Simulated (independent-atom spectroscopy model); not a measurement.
**Simulated characterisation of ErCoO₃**

Density 9.041 g/cm³ (from a DFT-relaxed cell); formula mass 274 g/mol; mass fractions Er 61.0 %, Co 21.5 %, O 17.5 %.

**Photoelectron survey.** Simulated without chemical shifts from Dirac-Slater cross sections, dipole angular factors and TPP-2M paths; analyser transmission is flat. The TPP-2M gap parameter is set to 0, which shortens the paths if the solid is an insulator. Listed are full shells bound by more than 14 eV, with kinetic energy above 150 eV and area above 1 % of the strongest (a doublet is listed only if both partners pass the cuts on binding and kinetic energy, and then whole if its stronger partner passes 1 %); Auger lines and the 2s levels of N, O and F are left out, and shallow levels are bands in real solids.

Conditions: photon energy 1486.7 eV, 54.7° between source and analyser.

Peaks as binding energy (eV) (assignment, relative intensity): 24.7 (Er 5p3/2, 4.9), 31.4 (Er 5p1/2, 2.4), 50.6 (Er 5s, 2.5), 58.9 (Co 3p3/2, 10.7), 59.9 (Co 3p1/2, 5.5), 101.0 (Co 3s, 6.8), 167.6 (Er 4d, 100.0), 320.2 (Er 4p3/2, 32.3), 366.2 (Er 4p1/2, 14.0), 449.8 (Er 4s, 11.2), 532.0 (O 1s, 54.7), 778.1 (Co 2p3/2, 61.8), 793.2 (Co 2p1/2, 31.5), 925.1 (Co 2s, 21.1).

**Electron-excited X-ray lines.** Calculated thin-foil intensities (RBEB ionisation, xraylib yields and rates) for an ideal detector. Only a fixed set of main lines is modelled (Kα, Kβ; from Sc Lℓ, Lη, Lα, Lβ1-4,6,15, Lγ1-3; from Gd Mα and Mβ, which are rough), and Siegbahn partners within 80 eV are merged at their weighted mean. Lines under 0.5 % are left out.

Conditions: 60 keV beam, spectrum up to 20 keV.

Peaks as energy (keV) (assignment, relative intensity): 0.525 (O Kα1,2, 100.0), 0.678 (Co Lℓ, 4.6), 0.693 (Co Lη, 1.2), 0.776 (Co Lα1,2, 52.7), 0.791 (Co Lβ1, 15.1), 0.866 (Co Lβ3,4, 2.9), 1.405 (Er Mα1,2, 71.7), 1.449 (Er Mβ, 24.5), 6.151 (Er Lℓ, 2.0), 6.925 (Co Kα1,2, 48.4), 6.944 (Er Lα1,2, 45.3), 7.058 (Er Lη, 0.52), 7.649 (Co Kβ1,3, 6.5), 7.745 (Er Lβ4, 3.6), 7.811 (Er Lβ1, 19.3), 7.939 (Er Lβ3, 4.9), 8.189 (Er Lβ2,15, 7.7), 9.088 (Er Lγ1, 3.4), 9.412 (Er Lγ2,3, 2.1).

**X-ray optical constants.** Computed refractive index n = 1 − δ + iβ (Henke tables, independent atoms, no near-edge structure). The attenuation length counts photoabsorption alone, and no critical angle is given where β exceeds 0.3 δ.

```
hν (eV)          δ          β  attenuation length (μm)  critical angle (°)
    277  1.062e-02  4.821e-03                   0.0739                   –
    860  1.448e-03  6.477e-04                    0.177                   –
 1486.7  5.113e-04  2.977e-04                    0.223                   –
   1740  4.409e-04  1.727e-04                    0.328                   –
 5414.7  5.314e-05  4.076e-06                     4.47               0.591
   9430  1.698e-05  2.285e-06                     4.58               0.334
12398.4  1.049e-05  9.524e-07                     8.36               0.262
  19700  4.207e-06  1.741e-07                     28.8               0.166
```

The total electron density is 2.36 per Å³.

**X-ray fluorescence.** Calculated with the Sherman equation for a thick sample under monochromatic light: primary fluorescence only, ideal detector. Only a fixed set of main lines is modelled (Kα, Kβ; from Sc Lℓ, Lη, Lα, Lβ1-4,6,15, Lγ1-3; from Gd Mα and Mβ, which are rough), and Siegbahn partners within 80 eV are merged at their weighted mean. Lines under 1 keV or 0.3 % are left out.

Conditions: 30 keV photons, incidence 60°, take-off 40° from the surface.

```
energy (keV)  assignment  relative intensity  depth (μm)
       1.405    Er Mα1,2                0.89        0.33
       6.151       Er Lℓ                 3.2         3.7
       6.925    Co Kα1,2                86.9         5.0
       6.944    Er Lα1,2               100.0         5.0
       7.058       Er Lη                 1.8         5.2
       7.649    Co Kβ1,3                14.9         6.3
       7.745      Er Lβ4                14.8         4.1
       7.811      Er Lβ1                54.1         4.1
       7.909      Er Lβ6                0.87         4.3
       7.939      Er Lβ3                21.3         4.3
       8.189   Er Lβ2,15                15.7         4.6
       9.088      Er Lγ1                 7.6         3.3
       9.412    Er Lγ2,3                 6.0         2.9
```

The depth is the 1/e sampling depth of each line in this geometry.
